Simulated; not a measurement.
**Structure search for SiGeC2**

These are results of DFT PBE, scalar-relativistic, plane waves, PAW, not measurements. Settings: cutoff 420 eV, Γ-centred meshes spaced at most about 0.3 Å⁻¹ (2π included), Gaussian smearing. No spin polarisation.

Formation energies are uncorrected and refer to the elements' standard structures at the same level.

All energies are static (0 K, no zero-point motion). Only the structures computed here compete, so a lower one can exist. Kohn–Sham gaps at this level usually fall short of measured ones. The reference form of C is held partly by dispersion forces, which this level lacks.

Invented guesses were relaxed alike, and ends that match in structure were merged. ΔE counts from the first row. Coordination counts C atoms around Ge and Si (those within 1.25 times the shortest such distance or 1.15 times the sum of covalent radii, 1.27 where that leaves under three). The ends were matched against large subsets of the Crystallography Open Database and the Materials Project, so a missing match doesn't prove that a structure is unreported.

| # | reached from | type and space group | atoms | Å³/atom | coordination | ΔE (meV/atom) | gap on mesh (eV) | in databases |
| --- | --- | --- | --- | --- | --- | --- | --- | --- |
| 1 | Si and Ge ordered on zinc blende sites | P-4m2 (No. 115) | 4 | 11.3 | Si 4, Ge 4 | 0 | 1.50 | no match |
| 2 | Si/Ge ordered on a cell of SiC | P6_3mc (No. 186) | 8 | 11.3 | Si 4, Ge 4 | 5 | 2.31 | no match |
| 3 | Si and Ge ordered on zinc blende sites | R3m (No. 160) | 4 | 11.3 | Si 4, Ge 4 | 8 | 1.45 | no match |
| 4 | Si/Ge ordered on a cell of SiC | P3m1 (No. 156) | 8 | 11.3 | Si 4, Ge 4 | 11 | 2.04 | no match |
| 5 | Si/Ge ordered on a cell of SiC | P6_3mc (No. 186) | 8 | 11.3 | Si 4, Ge 4 | 12 | 1.83 | no match |
| 6 | Si and Ge ordered on wurtzite sites | P3m1 (No. 156) | 4 | 11.3 | Si 4, Ge 4 | 13 | 2.31 | no match |

The lowest: Space group P-4m2 (No. 115), tetragonal, a = 3.178 Å, c = 4.487 Å. Si is surrounded by 4 C at 1.91 Å; Ge has 4 C at 1.98 Å; C is surrounded by 2 Si at 1.91 Å and 2 Ge at 1.98 Å. Its energy over the elements is +0.127 eV/atom. A positive value: parting into the elements would lower its energy. An observed structure of this formula, if there is one, may be missing.

```
CELL_PARAMETERS angstrom
3.17800 0.00000 0.00000
0.00000 3.17800 0.00000
0.00000 0.00000 4.48681
ATOMIC_POSITIONS crystal
Si 0.00000 0.00000 0.00000
Ge 0.50000 0.50000 0.50000
C 0.50000 0.00000 0.76447
C 0.00000 0.50000 0.23553
```

The second: Space group P6_3mc (No. 186), hexagonal, a = 3.174 Å, c = 10.394 Å. Si has 4 C at 1.89–1.93 Å; Ge is surrounded by 4 C at 1.96–2.01 Å; C on its first site has 3 Si at 1.93 Å and 1 Ge at 2.01 Å; C on its second site is surrounded by 1 Si at 1.89 Å and 3 Ge at 1.96 Å. Counting C atoms around Ge and Si, the first and the second both have Si 4, Ge 4. Cells relaxed within their symmetry can be saddle points.

Space group P6_3mc (No. 186). a = 3.174 Å, b = 3.174 Å, c = 10.394 Å, α = 90.00°, β = 90.00°, γ = 120.00°
```
atom  site  symmetry       x       y       z
  Si    2a       3m.  0.0000  0.0000  0.6872
  Ge    2b       3m.  0.6667  0.3333  0.9383
   C    2b       3m.  0.6667  0.3333  0.7447
   C    2a       3m.  0.0000  0.0000  0.5058
```

Some structure types and database cells were kept out of the candidates from the start, so a known form may be missing.
